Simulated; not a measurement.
A starting guess for GaAs:

```xyz
2
Lattice="3.0938 0.0000 0.0000 0.0000 3.0938 0.0000 0.0000 0.0000 3.0938" Properties=species:S:1:pos:R:3 pbc="T T T"
Ga     0.0000     0.0000     0.0000
As     1.5469     1.5469     1.5469
```

Q: What pressure does PBE (plane waves, PAW) find here?

A: 28.3 GPa.

Q: Cell and atoms are relaxed under the start's symmetry. What changes?

A: The volume grows by 28.4 % and the energy changes by -295 meV/atom; space group Pm-3m. Structure at the end of this first relaxation, on a coarse k-mesh:
```xyz
2
Lattice="3.3628 0.0000 0.0000 0.0000 3.3628 0.0000 0.0000 0.0000 3.3628" Properties=species:S:1:pos:R:3 pbc="T T T"
Ga     0.0000     0.0000     0.0000
As     1.6814     1.6814     1.6814
```

A made-up cell: these elements were put on the sites of a structure type; neither database checked (COD, Materials Project) lists it. It is not the phase usual at ambient conditions (space group No. 216). The PBE relaxation kept the symmetry of its start; its stability against distortions is not shown here.

Potentials: the later of the program's two PAW sets.
